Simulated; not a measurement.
# BiTe under strain: 209Bi nuclear quadrupole resonance

Cell: an entry of the Crystallography Open Database (COD), relaxed with PBE at fixed cell and then changed (z stretched by 3 %, ions relaxed).

```yaml
crystal:
  lattice:
    - [0.00000, 3.23500, 3.33205]
    - [3.23500, 0.00000, 3.33205]
    - [3.23500, 3.23500, 0.00000]
  atoms:
    - { symbol: Bi, position: [0.00000, 0.00000, 0.00000] }
    - { symbol: Te, position: [0.50000, 0.50000, 0.50000] }
```

Sites (sets of like atoms) are named by element and the number of their first atom in this list.

The numbers come from a DFT calculation (PBE, plane waves and PAW, scalar-relativistic, 420 eV cutoff, Γ-centred 13×13×13 k-points, Fermi–Dirac smearing 0.05 eV).

209Bi: I = 9/2, Q = -516.0 mb (year-2017 value). Static lattice, zero field.

Question: Predict the zero-field 209Bi lines of each site.

Answer: For I = 9/2 and η = 0 the lines are |C_Q|/24 times 1, 2, 3 and 4; η shifts the lowest up most.

| site | atoms | V_zz (10²¹ V/m²) | C_Q (MHz) | η | line frequencies (MHz) |
| --- | --- | --- | --- | --- | --- |
| Bi | 1 | -5.83 | 72.7 | 0.00 | 3.03, 6.06, 9.09, 12.1 |

An axis of threefold or higher order runs through Bi, so V_zz lies along it and η is zero.

The run finds no gap above 0.1 eV (a metal, or nearly one), so the gradients can move by 10 % or more with the k-mesh. Spin–orbit coupling is left out, which by the program's warning shifts gradients at and beside heavy atoms such as Bi by some per cent, and by up to a factor of two. Newer work puts Q(²⁰⁹Bi) near −420 mb, which would lower these couplings by about a fifth.

The relaxation (1 step) took 16 s of wall time (15 s of CPU time) and 0.62 GiB at its peak, on 1 thread of Intel Xeon Platinum 8488C (Sapphire Rapids) (x86_64; 16 cores open to the job, memory cap 3.0 GiB, no GPU), a shared host with a load of 0.3 a core.
